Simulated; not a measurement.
How much do the gradients of Y₃Ir depend on the method?

Cell: a computed structure from the Materials Project (it need not be an observed phase), ions relaxed with PBE at fixed cell.

```cif
data_Y3Ir
_symmetry_space_group_name_H-M 'Pnma'
_symmetry_Int_Tables_number 62
_cell_length_a 7.2614
_cell_length_b 9.2846
_cell_length_c 6.4582
_cell_angle_alpha 90.000
_cell_angle_beta 90.000
_cell_angle_gamma 90.000
loop_
_atom_site_label
_atom_site_type_symbol
_atom_site_symmetry_multiplicity
_atom_site_Wyckoff_symbol
_atom_site_fract_x
_atom_site_fract_y
_atom_site_fract_z
Y1 Y 4 c 0.0362 0.2500 0.6318
Y5 Y 8 d 0.1752 0.0634 0.1747
Ir Ir 4 c 0.3838 0.2500 0.4583
```

One atom of each set is listed.

First run. Level of theory: DFT, PBE, plane waves and PAW, scalar-relativistic, 420 eV cutoff, Γ-centred 5×4×5 k-points, Fermi–Dirac smearing 0.05 eV.

| site | V_zz (10²¹ V/m²) | η |
| --- | --- | --- |
| Y1 | -7.61 | 0.53 |
| Y5 | -5.71 | 0.99 |
| Ir | 16.68 | 0.47 |

Second run. The same atoms and settings, except that the functional is r2SCAN and the cutoff is 500 eV.

(1) What does the second run give?

Answers

(1) 

```csv
site,V_zz,η,change of V_zz
Y1,-7.37,0.66,+0.24
Y5,-5.84,0.91,-0.13
Ir,20.0,0.45,+3.34
```

The largest change of V_zz is on Ir, from 16.68 to 20.0. In per cent, |V_zz| changes by -3 to +2 on Y, +20 on Ir (all sites that start above 2).

With no gap above 0.1 eV, as in a metal, the gradients can converge slowly in k. Spin–orbit coupling is left out, which by the program's warning shifts gradients at and beside heavy atoms such as Ir by some per cent, and by up to a factor of two.

Cost: of two timed runs behind this (inputs of 16 atoms), the shorter took 72 s of wall time and the longer 91 s, on one thread of AMD EPYC 9R45 (Zen 5). Launch command: `dft run input.yaml --threads 1 --pin off --max-ram 3072MiB --backend cpu --events-out ev --progress --plain --runs-dir out`. The hosts were shared, so the times are rough. The program was a development build.
